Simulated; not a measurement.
CsCl-type AcSe

Method: r²SCAN, scalar-relativistic; no spin polarisation; PAW, 600 eV, Γ-centred 10×10×10 mesh, 0.05 eV Gaussian smearing. The datasets are the program's generated set soft_2.

```
CELL_PARAMETERS angstrom
3.84746 0.00000 0.00000
0.00000 3.84746 0.00000
0.00000 0.00000 3.84746
ATOMIC_POSITIONS crystal
Ac 0.00000 0.00000 0.00000
Se 0.50000 0.50000 0.50000
```

This is a trial structure made by placing the elements on a prototype's sites, so it needn't be the stable form.

The cell is relaxed to zero pressure at this level.

The cell has space group Pm-3m (read at 0.01 Å). In it the stress is 0.08, 0.08, 0.08, 0.00, 0.00, 0.00 GPa and the largest force component 0.000 eV/Å. Each change below starts from this cell, without further relaxation. Stress is in GPa, positive in compression, in the order xx, yy, zz, yz, xz, xy; energies are counted from the cell above and are free energies with the smearing's entropy, which match forces and stress in a metal.

What happens when atom 1 (Ac) is moved by 0.20 Å along z?

The energy changes by 56.5 meV per cell, and the force on it along the shift is -0.562 eV/Å (−F/u = 2.81 eV/Å²). Stress: 1.07, 1.07, 0.34, 0.00, 0.00, 0.00.
```
atom  Fx (eV/Å)     Fy      Fz
 Ac1      0.000  0.000  -0.562
 Se2      0.000  0.000   0.562
```
In a harmonic crystal the energy would rise by −½F·u = ½ × 2.81 × 0.20² eV = 56.2 meV, which matches.

What stress follows from an engineering strain of 3 % in yz, atoms carried along?

0.10, 0.16, 0.16, -0.81, 0.00, 0.00 GPa; the energy changes by 4.2 meV per cell.
The change of the stress over the strain gives a clamped-atom stiffness of about 27 GPa for this component.
In a harmonic crystal the energy would rise by V(½Cε² − σ₀ε), with σ₀ the stress of the unstrained cell, = 4.3 meV, close to the run's value; the rest is anharmonic or numerical.

All atoms and the cell are disturbed at random:
```
CELL_PARAMETERS angstrom
3.89875 -0.04440 -0.00274
-0.04440 3.91905 0.03115
-0.00274 0.03115 3.85281
ATOMIC_POSITIONS crystal
Ac 0.00163 0.00005 0.98901
Se 0.49837 0.49995 0.51099
```
Give the energy change, the stress and the forces.

24.1 meV per cell; stress -1.85, -2.02, -1.42, -0.36, -0.09, 0.50 GPa.
| atom | Fx (eV/Å) | Fy | Fz |
| --- | --- | --- | --- |
| Ac1 | -0.032 | -0.026 | 0.196 |
| Se2 | 0.032 | 0.026 | -0.196 |

Spin–orbit coupling, which matters for such heavy elements, is left out. The cell is a metal with an odd number of electrons, and spin polarisation wasn't tried.

Timing: 4 timed runs behind this (r2SCAN single point; inputs of 2 atoms) took 26 s to 2 min of wall time each, on 2 threads of Arm Neoverse V1. Launch command: `dft run input.yaml --threads 2 --pin off --max-ram 3072MiB --backend cpu --events-out ev --progress --plain --runs-dir out`. The hosts were shared, so the times are rough. The program was a development build.
